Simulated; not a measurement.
RaTe, relaxed from a wurtzite start to space group P6_3/mmc (read at 0.02 Å)

The computed numbers are results of PBEsol, scalar-relativistic (no spin polarisation) in a plane-wave PAW code at 600 eV, 6×6×4 k-mesh, Gaussian smearing of 0.05 eV. The datasets are the program's generated set soft_2.

```
CELL_PARAMETERS angstrom
6.04075 0.00000 0.00000
-3.02037 5.23144 0.00000
0.00000 0.00000 7.10259
ATOMIC_POSITIONS crystal
Ra 0.66667 0.33333 0.06260
Ra 0.33333 0.66667 0.56260
Te 0.66667 0.33333 0.56260
Te 0.33333 0.66667 0.06260
```

This is a trial structure: the heavier alkaline earths' oxides and chalcogenides take the rock-salt structure.

Cell and atoms are those of this level's equilibrium.

Path: Γ–M–K–Γ–A–L–H–A | L–M | H–K, with Γ = (0.000, 0.000, 0.000), M = (0.500, 0.000, 0.000), K = (0.333, 0.333, 0.000), A = (0.000, 0.000, 0.500), L = (0.500, 0.000, 0.500), H = (0.333, 0.333, 0.500) in reciprocal vectors of the calculation's cell.

Problem. Is it a metal or an insulator, and if it has a gap, where are the band edges on this path?

Solution. An insulator with a gap of 1.99 eV on the path, the valence band topping at Γ and the conduction band bottoming at Γ; the smallest direct gap is 1.99 eV.

Bands as a text map, energy in eV from the Fermi level (dashes), each leg drawn with the same width:
```
  3.71 | ************  ******       **   *******    * ******   **** **   * 
  3.43 |   ***   ****** * **   *     ****           *****  *****      **  *
  3.14 |****  *** ******   ****    *     ***********  *   **   *****    ***
  2.86 |*     ****  *  ** *  **** *                              ** ****   
  2.57 |    **    **    **       *     ***           **     *              
  2.29 |    **   *       **    ** **  *   ****      *  *  ****             
  2.00 |*********         *****     **        ******    **  **********     
  1.71 |   ***   ***   ** **      **                           **   ****   
  1.43 |  *   ****  ***  * *    **                               **    ****
  1.14 | *        *******   * **                                        ***
  0.86 |*                    *                                             
  0.57 |                                                                   
  0.29 |                                                                   
  0.00 |-------------------------------------------------------------------
 -0.29 |                                                                   
 -0.57 |                                                                   
 -0.86 |*                    *                                             
 -1.14 | *****   ******* **** *                                         ***
 -1.43 |********************** *          **********      *****************
 -1.71 |*******  ****************      *****************  ******   ********
 -2.00 |*************    ***************               ***      ***        
 -2.29 |    *************         ****                  **    *****    ****
 -2.57 |                              ***            ***    ***      **    
 -2.86 |                                 ************     ***      **      
 -3.14 |                                                                   
 -3.43 |                                                                   
 -3.71 |                                                                   
 -4.00 |                                                                   
        Γ      M      K      Γ      A      L      H      AL       MH      K
```

Formal charges Ra²⁺, Te²⁻ balance and leave closed shells on every ion, so a band insulator is expected, and the gap is 1.99 eV.

Semilocal functionals underestimate band gaps, commonly by a third or more. These numbers lack spin–orbit coupling.

Cost: the PBEsol single point behind this (4 atoms in its input) took 39 s (wall time) on 4 threads (processor not recorded). The program was a development build.
